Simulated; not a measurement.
Data:

Al$_{2}$GaN$_{3}$:
```yaml
crystal:
  lattice:
    - [5.74322, 1.56793, 0.00000]
    - [-5.74322, 1.56793, 0.00000]
    - [-1.89499, 0.00000, 7.17567]
  atoms:
    - { symbol: Al, position: [0.05580, 0.94420, 0.61077] }
    - { symbol: Al, position: [0.11108, 0.88892, 0.22330] }
    - { symbol: Al, position: [0.77688, 0.22312, 0.55548] }
    - { symbol: Al, position: [0.44596, 0.55404, 0.88697] }
    - { symbol: Ga, position: [0.72293, 0.27707, 0.94240] }
    - { symbol: Ga, position: [0.39036, 0.60964, 0.27820] }
    - { symbol: N, position: [0.85240, 0.14760, 0.81500] }
    - { symbol: N, position: [0.51837, 0.48163, 0.14754] }
    - { symbol: N, position: [0.18169, 0.81831, 0.48495] }
    - { symbol: N, position: [0.23561, 0.76439, 0.09828] }
    - { symbol: N, position: [0.90472, 0.09528, 0.43528] }
    - { symbol: N, position: [0.56901, 0.43099, 0.75703] }
```

This is the PBEsol-relaxed structure. Cartesian axes are those of the cell as given.

**Question.** All from PBEsol (plane waves, PAW), unless another level is named. Estimate the static dielectric constant ε0 (ions relaxed, cell fixed).

**Answer.** 9.81 (xx), 8.80 (yy), 9.10 (zz).

**Question.** And the electronic dielectric constant ε∞ (DFPT)?

**Answer.** 5.05 (xx), 4.90 (yy), 4.94 (zz).

**Question.** Predict the Born charges (a third of the trace).

**Answer.** Al +2.59 to +2.63, Ga +2.58, N -2.65 to -2.55 e.

Space group Cm. The workflow started from a Materials Project entry (that database holds measured and hypothetical structures alike); the Crystallography Open Database copy checked does not list it. With Al and Ga taken as one species the cell has the higher symmetry P6_3mc, so it may be an ordered model of a mixed-site phase. Its standing as an ambient phase is unchecked. The PBEsol relaxation kept the symmetry of its start; of distortions, only those at the zone centre were tested. Scalar-relativistic: spin–orbit coupling is off unless named, which matters more the heavier the elements.

Potentials: the later of the program's two PAW sets.
